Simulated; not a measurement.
GaN (wurtzite), relaxed and computed with several functionals (plane waves, PAW). Much of their spread follows the volume that each gives.

```
functional  V (Å³/atom)  B₀ by P(V) fit (GPa)
----------  -----------  --------------------
r²SCAN            11.37                   196
HSE06             11.37                     ?
PBE               11.76                   172
LDA               11.05                   202
```

### Question
Fit a straight line to ln B₀ against ln V and predict the withheld value.

### Answer
Least squares on the 3 shown rows: ln B₀ = -2.62 × ln V + (11.618), with a scatter of 2 %. For HSE06 this gives 190. The run itself gave 198, close to r²SCAN's 196 at the same volume. Both lie above the line, so volume alone does not set B₀ here.

All cells were relaxed under the symmetry of their starts (and spin orders); stability against distortions was not tested throughout. Spin–orbit coupling is left out wherever it is not named.

Potentials: the earlier of the program's two PAW sets. The files were generated under PBE; for other functionals the program regenerates the frozen cores, and for LDA and PBEsol the local potential too.

The program is a plane-wave DFT code.
